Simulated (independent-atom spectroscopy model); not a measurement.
**X-ray reflectivity of Hf / CoSi₂ / Ir / CeO₂ / MgO**

Model calculation of the specular X-ray reflectivity by Parratt recursion with Névot-Croce roughness and Henke factors; no beam divergence or background; θ is the grazing angle of incidence, not 2θ. Photon energy 6930.3 eV; layers from the top.

```
layer  density (g/cm³)  thickness (nm)  roughness of its top (nm)
   Hf            11.43            47.5                       0.47
CoSi₂              4.8            47.1                        0.7
   Ir            21.66            7.41                        0.8
 CeO₂             7.09            50.1                       0.51
  MgO             3.58       substrate                       0.42
```

(θ (°), log₁₀ R): (0.060, -0.01), (0.070, -0.01), (0.080, -0.01), (0.090, -0.02), (0.100, -0.02), (0.110, -0.02), (0.120, -0.02), (0.130, -0.02), (0.140, -0.03), (0.150, -0.03), (0.160, -0.03), (0.170, -0.03), (0.180, -0.03), (0.190, -0.04), (0.200, -0.04), (0.210, -0.04), (0.220, -0.04), (0.230, -0.05), (0.240, -0.05), (0.250, -0.05), (0.260, -0.05), (0.270, -0.06), (0.280, -0.06), (0.290, -0.06), (0.300, -0.07), (0.310, -0.07), (0.320, -0.07), (0.330, -0.08), (0.340, -0.08), (0.350, -0.09), (0.360, -0.09), (0.370, -0.10), (0.380, -0.10), (0.390, -0.11), (0.400, -0.12), (0.410, -0.13), (0.420, -0.14), (0.430, -0.15), (0.440, -0.17), (0.450, -0.19), (0.460, -0.21), (0.470, -0.24), (0.480, -0.29), (0.490, -0.35), (0.500, -0.43), (0.510, -0.53), (0.520, -0.59), (0.530, -0.72), (0.540, -0.83), (0.550, -0.79), (0.560, -0.87), (0.570, -1.09), (0.580, -0.96), (0.590, -1.01), (0.600, -1.46), (0.610, -1.15), (0.620, -0.95), (0.630, -1.17), (0.640, -1.85), (0.650, -1.32)

The reflectivity stays below one half from 0.49° on. Away from its ends the grid shows 4 minima deeper than 0.02 in log₁₀ R, and log₁₀ R is -1.3 at 0.65°. Above the critical angle this step would barely resolve the fastest fringes.
